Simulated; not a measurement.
**HfVF6, settings compared**

Input:

```yaml
crystal:
  lattice:
    - [0.0, 4.06964478, 4.06964478]
    - [4.06964478, 0.0, 4.06964478]
    - [4.06964478, 4.06964478, 0.0]
  atoms:
    - { symbol: F, position: [0.24491, 0.24491, 0.75509] }
    - { symbol: F, position: [0.75509, 0.75509, 0.24491] }
    - { symbol: F, position: [0.75509, 0.24491, 0.24491] }
    - { symbol: F, position: [0.24491, 0.75509, 0.75509] }
    - { symbol: F, position: [0.24491, 0.75509, 0.24491] }
    - { symbol: F, position: [0.75509, 0.24491, 0.75509] }
    - { symbol: V, position: [0.5, 0.5, 0.5], spin: 2.3 }
    - { symbol: Hf, position: [0.0, 0.0, 0.0] }
kpoints:
  mp_grid: { grid: [4, 4, 4], shift: [0, 0, 0] }
magnetization:
  spin_polarized: true
scf:
  occupations: { method: fermi_dirac }
hamiltonian:
  pseudopotentials: { kind: paw }
  xc: r2scan
  hubbard:
    projectors: all-electron-ortho-atomic
    sites: [{ species: V, l: d, u_eff: 1.08 }]
basis:
  ecutwfc: 500
output:
  forces: true
  stress: true
  eigenvalues: true
relax:
  max_steps: 40
  cell: {}
```

The command:

```bash
dft run input.yaml --threads 1 --pin off --max-ram 2560MiB --backend cpu --events-out ev --progress --plain --runs-dir out
```

Origin of the cell: a database entry, scaled a little.

The smearing width isn't typed, so it takes its default of 0.1 eV.

Output of this run (shortened):

```
F: projections on atomic orbitals take those of the free atom [He] 2s2 2p5, of charge +0.00 (hamiltonian.pseudopotentials.projection_atoms); the dataset's partial waves leave at most 1.6e-8 o […]
V: projections on atomic orbitals take those of the free atom [Ne] 3s2 3p6 3d3 4s2, of charge +0.00 (hamiltonian.pseudopotentials.projection_atoms); the dataset's partial waves leave at most […]
Hf: projections on atomic orbitals take those of the free atom [Kr 4d10] 4f14 5s2 5p6 5d2 6s2, of charge +0.00 (hamiltonian.pseudopotentials.projection_atoms); the dataset's partial waves lea […]
Pseudopotentials: kind: paw
Pseudopotential: F, paw, valence charge 7, recommended cutoff 500 eV (meta_gga), F.paw
Pseudopotential: V, paw, valence charge 13, recommended cutoff 500 eV (meta_gga), V.paw
Pseudopotential: Hf, paw, valence charge 26, recommended cutoff 500 eV (meta_gga), Hf.paw
Functional definition: r2SCAN
  exchange = r2scan_x(k0 = k0, k1 = k1, a1 = a1)
  correlation = r2scan_c
Crystal: 8 atoms, lattice volume = 134.803 Å³
[… 16 lines left out …]
Initial density: superposition of atomic densities (chi_scale 0.1, normalization cell, long waves kept (reshape's long-wave potential 0.06 eV rms))
Starting moments: Σ|m| = 2.3 μB on 1 of 8 sites
Functional: x = r2scan, c = r2scan; τ floored in thin density (d = 2e-4 eV/Å³)
SCF iter   1: F=—  HF=-23533.628269 eV  Δρ=1.15e-1  dr2=6.24e1  dr2_τ=6.51e-1  dr2_m=1.17e0  M=3.000 μB ∫|m|=3.259 μB
SCF iter   2: F=—  HF=-23523.375537 eV  Δρ=4.28e-2  dr2=1.21e1  dr2_τ=1.95e-1  dr2_m=7.42e-2  M=3.000 μB ∫|m|=3.135 μB  defer=9  κ⁻¹=1.0e0(r=1)
SCF iter   3: F=—  HF=-23521.181842 eV  Δρ=2.21e-2  dr2=3.55e0  dr2_τ=2.72e-2  dr2_m=1.50e-2  M=3.000 μB ∫|m|=3.085 μB  defer=12  κ⁻¹=1.4e-2(r=2)
SCF iter   4: F=—  HF=-23520.168118 eV  Δρ=1.23e-2  dr2=3.97e-1  dr2_τ=3.75e-2  dr2_m=1.36e-2  M=3.000 μB ∫|m|=3.066 μB  defer=15  κ⁻¹=4.7e-4(r=3)
SCF iter   5: F=—  HF=-23520.390681 eV  Δρ=4.46e-3  dr2=1.17e-1  dr2_τ=2.06e-3  dr2_m=7.47e-4  M=3.000 μB ∫|m|=3.070 μB  defer=15  κ⁻¹=6.8e-5(r=4)
[… 6 lines left out …]
SCF iter  12: F=—  HF=-23520.502272 eV  Δρ=4.64e-5  dr2=3.79e-6  dr2_τ=1.28e-7  dr2_m=1.49e-7  M=3.000 μB ∫|m|=3.060 μB  defer=15  κ⁻¹=1.0e0(r=1)
SCF iter  13: F=—  HF=-23520.503016 eV  Δρ=2.21e-5  dr2=1.28e-6  dr2_τ=5.21e-8  dr2_m=1.42e-8  M=3.000 μB ∫|m|=3.059 μB  defer=15  κ⁻¹=6.8e-4(r=2)
SCF iter  14: F=—  HF=-23520.503017 eV  Δρ=1.35e-5  dr2=4.35e-7  dr2_τ=1.74e-8  dr2_m=3.71e-9  M=3.000 μB ∫|m|=3.059 μB  defer=15  κ⁻¹=2.9e-4(r=3)
SCF iter  15: F=—  HF=-23520.503018 eV  Δρ=6.34e-6  dr2=1.23e-7  dr2_τ=3.63e-9  dr2_m=2.90e-10  M=3.000 μB ∫|m|=3.059 μB  defer=15  κ⁻¹=6.5e-5(r=4)
SCF iter  16: F=-23520.503018 eV  HF=-23520.503018 eV  Δρ=1.97e-6  dr2=1.94e-8  dr2_τ=3.43e-10  dr2_m=6.38e-10  M=3.000 μB ∫|m|=3.059 μB
relax step   1: F+E_penalty+E_count = -23520.503018 eV  Δ(F+E_penalty+E_count) = +0.000e0 eV  max|allowed force component| = 1.688e-1 eV/Å  Δτ_max = 0.0000 Å  P = +0.526 GPa  Ω = 134.803 Å³ […]
relax step   2: F+E_penalty+E_count = -23520.505552 eV  Δ(F+E_penalty+E_count) = -2.534e-3 eV  max|allowed force component| = 8.019e-3 eV/Å  Δτ_max = 0.0043 Å  P = -0.085 GPa  Ω = 135.230 Å³ […]
relax step   3: F+E_penalty+E_count = -23520.505686 eV  Δ(F+E_penalty+E_count) = -1.340e-4 eV  max|allowed force component| = 2.960e-3 eV/Å  Δτ_max = 0.0004 Å  P = -0.026 GPa  Ω = 135.116 Å³ […]
relax step   4: F+E_penalty+E_count = -23520.506038 eV  Δ(F+E_penalty+E_count) = -3.520e-4 eV  max|allowed force component| = 2.904e-3 eV/Å  Δτ_max = 0.0000 Å  P = -0.029 GPa  Ω = 135.116 Å³  stress off target by 2.86e-2 GPa […]
SCF 1 converged in 16 iterations: F = -23520.506038 eV  dr2 = 2.97e-8
a single-point calculation of the run's input, under the relaxation's own `scf.mixing.negative_modes` where the relaxation goes by `scf.lower_state_search: light` itself or types `scf.max_ite […]
SCF converged after 6 iterations
Stability not checked: this state was not tested for a lower state beside it, because the mixer in use, unlike msr1, does not test its closes by its own steps (another_mixer; see scf.mixing.algorithm and scf.lower_state_search)
Magnetization: 3.0000 μB (42.0000 up, 39.0000 down)
Absolute magnetization: 3.0583 μB (∫|ρ↑−ρ↓|, with the PAW one-centre terms)
Spin contamination: 0.0031 ħ² per cell (⟨S²⟩ above its minimum at these occupations)
Per-site moments (μB) at R_I (Å): [(0.007566, 0.824846), (0.007566, 0.824846), (0.007566, 0.824846), (0.007566, 0.824846), (0.007566, 0.824846), (0.007566, 0.824846), (2.277820, 0.855182), (0.012598, 0.824846)]
Free energy (F): -23520.506038 eV
Harris-Foulkes:  -23520.506038 eV  (|F-HF|=2.33e-10)
Internal energy: -23520.506038 eV  (E = F + TS)
E sigma→0 (E₀):  -23520.506038 eV
Entropy (-TS):   -0.000000 eV (-0.000 meV/atom)
Fermi energy:    6.970040 eV
--- Per-component energies (eV) ---
  E_band       = -996.714095
  E_kinetic    = 1998.485695
  E_local      = -14391.095512  (includes V_loc(G=0)·N_el)
  E_nonlocal   = -845.604575
  E_hartree    = 6269.207384
  E_xc         = -880.664227
  E_vxc        = -1168.149440  (∫ρ·V_xc dr)
  E_hubbard    = 0.246160  (on-site DFT+U / exact-exchange correction)
  E_vhub       = -1.361552  (the Hubbard potential's part of the band-sum identity)
  E_paw        = -9297.745143  (= ΣΔE_a)
  E_vpaw       = 794.255168  (= ΣTr[D̂ρ^β])
  E_aug_tail   = 0.006354  (compensation charges beyond the density's cutoff)
  E_vtau       = 78.335633  (kinetic-family band-sum trace: ∫τ·v_τ [+ j·A + Jᵃ·Aᵃ] dr)
  E_ewald      = -6373.209566
  E_core_change = -0.132608  (= ΣΔE_core)
  E_smearing   = -0.000000  (= −TS)
  Σ components = -23520.506038   (vs F -23520.506038, Δ=0.00e0)
--- Forces (eV/Å), atoms counted from 1 ---
  atom   1  F      0.000000     0.000000     0.002904
  atom   2  F     -0.000000    -0.000000    -0.002904
  atom   3  F      0.002904     0.000000     0.000000
  atom   4  F     -0.002904    -0.000000     0.000000
  atom   5  F      0.000000     0.002904     0.000000
  atom   6  F     -0.000000    -0.002904     0.000000
  atom   7  V      0.000000     0.000000    -0.000000
  atom   8  Hf     0.000000     0.000000    -0.000000
  max |Σ_I F_I| component: 5.06e-18 eV/Å
--- Stress (GPa, compression-positive) ---
       -0.028600      -0.000000      -0.000000
       -0.000000      -0.028600      -0.000000
       -0.000000      -0.000000      -0.028600
  P = ⅓ Tr σ = -0.0286 GPa (-0.286 kbar)
--- Relaxed structure (3 steps of the walk, 3 accepted, 1 SCFs on fresh bases) ---
  F+E_penalty+E_count = -23520.506038 eV   max|allowed force component| = 2.904e-3 eV/Å   (the final SCF, on the basis selected at the relaxed cell)
  cell:  # Å, volume = 135.1162 Å³
    - [0.0, 4.072794, 4.072794]
    - [4.072794, 0.0, 4.072794]
    - [4.072794, 4.072794, 0.0]
  atoms:
    - { symbol: F, position: [0.245486, 0.245486, 0.754514] }
    - { symbol: F, position: [0.754514, 0.754514, 0.245486] }
    - { symbol: F, position: [0.754514, 0.245486, 0.245486] }
    - { symbol: F, position: [0.245486, 0.754514, 0.754514] }
    - { symbol: F, position: [0.245486, 0.754514, 0.245486] }
    - { symbol: F, position: [0.754514, 0.245486, 0.754514] }
    - { symbol: V, position: [0.5, 0.5, 0.5] }
    - { symbol: Hf, position: [0.0, 0.0, 0.0] }
```

The same input was run again with these changes:

1. `accuracy` default → medium; `basis.ecutwfc` 500 → "600 eV"
2. `basis.ecutrho_ratio` default → 8
3. `scf.algorithm` default → density_mixing; `kpoints.mp_grid.grid` [4, 4, 4] → [2, 2, 2]
4. `magnetization` { spin_polarized: true } → default; `crystal.atoms[0].spin` default → 2.0; `scf.max_iter` default → 80; typed moments: F1 2, V7 2.3

| run | end | SCF iterations | volume (Å³/atom) | max force component (eV/Å) | moment (μB) | ΔE(σ→0) (meV/atom) |
| --- | --- | --- | --- | --- | --- | --- |
| base | converged | 51 | 16.89 | 0.003 | 3.00 | 0 |
| 1 | converged | 51 | 16.89 | 0.003 | 3.00 | -4.19 |
| 2 | converged | 52 | 16.89 | 0.003 | 3.00 | 0.00 |
| 3 | converged | 50 | 16.90 | 0.003 | 3.00 | 1.03 |
| 4 | input refused | 0 | – | – | – | – |

Energies are compared only where functional, datasets, charge and starting cell are the same.

Caveats of the base run: no spin-orbit coupling, though heavy elements are present; one start, so the magnetic state may not be the lowest; the end state was compared with a single point and may differ; the relaxation held the start's symmetry, so the end may be a saddle point.

Time of the base run: 110 s on 1 thread of Intel(R) Xeon(R) Platinum 8375C CPU @ 2.90GHz (Ice Lake) (shared host), peak memory 0.99 GiB, from the program's own first density.
